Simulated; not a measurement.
# RhAl and the effect of the functional

```yaml
crystal:
  lattice:
    - [2.97732, 0.00000, 0.00000]
    - [0.00000, 2.97732, 0.00000]
    - [0.00000, 0.00000, 2.97732]
  atoms:
    - { symbol: Rh, position: [0.50000, 0.50000, 0.50000] }
    - { symbol: Al, position: [0.00000, 0.00000, 0.00000] }
```

The cell comes from a database or a generator and needn't be the stable form of this composition.

Kept alike: task equation of state; k mesh 9 × 9 × 9; occupations fermi-dirac, width 0.05 eV; no spin polarisation. Program: an electronic-structure code, built-in PAW. Cutoffs run from 420 to 500 eV. The mesh is that of the run's cell of 2 atoms. No spin-orbit coupling.

| run | volume (Å³/atom) | bulk modulus (GPa) |
| --- | --- | --- |
| A | 12.813 | 226.2 |
| B | 13.195 | 214.7 |
| C | 13.119 | 212.8 |

For a metal such a mesh leaves the last digits unconverged. Volume and modulus come from cells scaled at fixed shape and fractions. All rows use potentials made for PBE.

Problem. The runs differ in the functional (and the cutoff that goes with it) alone: LDA; PBEsol; r2SCAN. Which run is which?

Solution. Run A is LDA; run B is r2SCAN; run C is PBEsol. The volume runs from 12.813 (LDA) to 13.195 Å³/atom (r2SCAN). The bulk modulus runs from 212.8 (PBEsol) to 226.2 GPa (LDA).

Wall times with 2 atoms in the input: LDA equation of state, 9.2 s; PBEsol equation of state, 11 s; r2SCAN equation of state, 19 s. They ran on one thread of Intel Xeon at 2.3 GHz. The times give a sense of scale, and aren't a controlled comparison. The hosts were shared, and the program was a development build.
